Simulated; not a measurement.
# Trial structures of InGa3N4

InGa3N4 was placed in 6 structures, taken from a database of computed structures, borrowed from other compounds or built from prototypes, and relaxed with PBEsol and then r2SCAN+rVV10 in a plane-wave code, symmetry kept. Energies are static, from a final single point; gaps are the least over its mesh and special points. Computed values for non-magnetic cells; some structures come from databases, others from prototypes and may be hypothetical.

```json
{"start": "VAg3O4 type (No. 121)", "ends in": "I-42m", "volume (Å³/atom)": "12.24", "energy, r2SCAN+rVV10 (meV/atom)": "0", "gap, r2SCAN+rVV10 (eV)": "1.38", "shaken (PBEsol)": "returns (8 atoms)"}
{"start": "database cell P3m1 (8 atoms)", "ends in": "P3m1", "volume (Å³/atom)": "12.30", "energy, r2SCAN+rVV10 (meV/atom)": "27", "gap, r2SCAN+rVV10 (eV)": "1.06", "shaken (PBEsol)": "returns (8 atoms)"}
{"start": "CaCd3O4 type (No. 65)", "ends in": "Cmmm", "volume (Å³/atom)": "10.16", "energy, r2SCAN+rVV10 (meV/atom)": "401", "gap, r2SCAN+rVV10 (eV)": "0.39", "shaken (PBEsol)": "falls 91 meV"}
{"start": "NbTl3S4 type (No. 217)", "ends in": "I-43m", "volume (Å³/atom)": "10.91", "energy, r2SCAN+rVV10 (meV/atom)": "1418", "gap, r2SCAN+rVV10 (eV)": "metal", "shaken (PBEsol)": "falls 1155 meV"}
{"start": "BaSr3O4 type (No. 221)", "ends in": "Pm-3m", "volume (Å³/atom)": "10.27", "energy, r2SCAN+rVV10 (meV/atom)": "447", "gap, r2SCAN+rVV10 (eV)": "metal", "shaken (PBEsol)": "falls 51 meV"}
{"start": "MgZn3O4 type (No. 8)", "ends in": "Cm", "volume (Å³/atom)": "12.29", "energy, r2SCAN+rVV10 (meV/atom)": "18", "gap, r2SCAN+rVV10 (eV)": "1.38", "shaken (PBEsol)": "returns (8 atoms)"}
```
Energies count from the lowest cell; the last column tells what a randomly displaced small cell does when relaxed without symmetry, which tests only the distortions that fit it.

Of the symmetric cells the lowest is the one started from VAg3O4 type (No. 121), which ends in I-42m (No. 121), 18 meV an atom below the next (MgZn3O4 type (No. 8)). Other structures, not tried here, could lie lower.

The falls are PBEsol's, in meV an atom on the shaken cell's own mesh; a cell that falls isn't a minimum, and its place in the table may change once it distorts.

The cells in order of energy (the first three):
- VAg3O4 type (No. 121): I-42m, 12.24 Å³ an atom. In is surrounded by 4 N at 2.13 Å; Ga is surrounded by 4 N at 1.96 Å; Ga is surrounded by 4 N at 1.94 Å; N is surrounded by 3 Ga at 1.94–1.96 Å and 1 In at 2.13 Å.
- MgZn3O4 type (No. 8): Cm, 12.29 Å³ an atom. In has 4 N at 2.09–2.12 Å; Ga has 4 N at 1.91–2.00 Å; Ga has 4 N at 1.95–2.01 Å; Ga has 4 N at 1.93–2.00 Å; N has 3 Ga at 1.96 Å and 1 In at 2.12 Å; N has 4 Ga at 2.00–2.01 Å; N has 2 Ga at 1.91–1.93 Å and 2 In at 2.09 Å; N has 3 Ga at 1.95 Å and 1 In at 2.11 Å.
- database cell P3m1 (8 atoms): P3m1, 12.30 Å³ an atom. Around In lie 4 N at 2.08–2.17 Å; around Ga lie 4 N at 1.92–1.98 Å; around Ga lie 4 N at 1.94–1.98 Å; around N lie 1 Ga at 1.92 Å and 3 In at 2.08 Å; around N lie 4 Ga at 1.94–1.98 Å; around N lie 3 Ga at 1.98 Å and 1 In at 2.17 Å.

The lowest symmetric cell:
```
In Ga N
1.0
    -2.30945    2.30945    4.58928
     2.30945   -2.30945    4.58928
     2.30945    2.30945   -4.58928
In Ga N
1 3 4
Cartesian
  0.0000 0.0000 0.0000
  0.0000 2.3095 2.2946
  0.0000 0.0000 4.5893
  2.3095 0.0000 2.2946
  -1.0721 1.0721 3.3729
  1.0721 1.0721 5.8056
  1.2374 1.2374 1.2164
  1.0721 -1.0721 3.3729
```

The runs are scalar-relativistic, without spin-orbit coupling.

Wall-clock times with 8 atoms in the input: r2SCAN+rVV10 single point (6 runs), 5.5 to 53 s each; PBEsol relaxation (12 runs), 8.2 s to 2.7 min each; r2SCAN+rVV10 relaxation (6 runs), 14 s to 1.7 min each. They ran on 4 threads of various Arm Neoverse and Intel Xeon processors. Launch command: `dft run input.yaml --threads 4 --pin off --max-ram 4608MiB --backend cpu --events-out ev --progress --plain --runs-dir out`. The times give a sense of scale, and aren't a controlled comparison. The hosts were shared, and the program was a development build.
